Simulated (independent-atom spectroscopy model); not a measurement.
Calculated thin-foil intensities (RBEB ionisation, xraylib yields and rates) for an ideal detector. Only a fixed set of main lines is modelled (Kα, Kβ; from Sc Lℓ, Lη, Lα, Lβ1-4,6,15, Lγ1-3; from Gd Mα and Mβ, which are rough), and Siegbahn partners within 80 eV are merged at their weighted mean. Lines under 0.5 % are left out. Conditions: 200 keV beam, spectrum up to 10 keV.

Question: Every element of the compound shows at least one peak. Which elements are present, and in what ratio?

```csv
energy (keV),relative intensity
0.183,9.4
1.645,54.8
1.699,16.2
2.377,3.7
2.519,1.1
2.696,100.0
2.834,36.3
2.906,8.5
2.923,0.69
3.001,6.7
3.144,2.5
3.364,1.5
6.960,1.4
7.893,30.2
8.905,2.5
9.023,12.9
9.163,3.2
9.346,5.2
```

In this model the signal per atom, relative to the largest, is 0.172 for the peak at 0.183, 1.00 for the peak at 1.645, 0.609 for the peak at 2.696.

Answer: HfBRh₃. Assignments: 0.183 B Kα1,2, 1.645 Hf Mα1,2, 1.699 Hf Mβ, 2.377 Rh Lℓ, 2.519 Rh Lη, 2.696 Rh Lα1,2, 2.834 Rh Lβ1, 2.906 Rh Lβ3,4, 2.923 Rh Lβ6, 3.001 Rh Lβ2,15, 3.144 Rh Lγ1, 3.364 Rh Lγ2,3, 6.960 Hf Lℓ, 7.893 Hf Lα1,2, 8.905 Hf Lβ4, 9.023 Hf Lβ1, 9.163 Hf Lβ3, 9.346 Hf Lβ2,15. Intensity over signal per atom gives B 9.4/0.172 ≈ 55, Hf 54.8/1.00 ≈ 55, Rh 100.0/0.609 ≈ 160, in the ratio 1 : 1 : 3.
